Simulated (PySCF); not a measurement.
## Data sheet of HBrSi (SMILES [SiH]Br)

**Molecular properties.** Dipole moment: 1.37 D (M06-2X/def2-TZVPD, PySCF) [1]. Dipole moment: 1.24 D (ωB97X/def2-TZVPD, PySCF) [1]. Highest occupied level: -8.04 eV (M06-2X/def2-TZVPD, PySCF) [1]. Highest occupied level: -9.27 eV (ωB97X/def2-TZVPD, PySCF) [1]. Mean static polarisability: 54.7 bohr³ (M06-2X/def2-TZVPD, PySCF) [1]. Mean static polarisability: 55.3 bohr³ (ωB97X/def2-TZVPD, PySCF) [1]. Orbital gap: 5.78 eV (M06-2X/def2-TZVPD, PySCF) [1]. Orbital gap: 8.22 eV (ωB97X/def2-TZVPD, PySCF) [1].

[1] gas phase, geometry B3LYP-D3(BJ)/def2-TZVP.

Levels differ between rows, so values are not all on one footing.
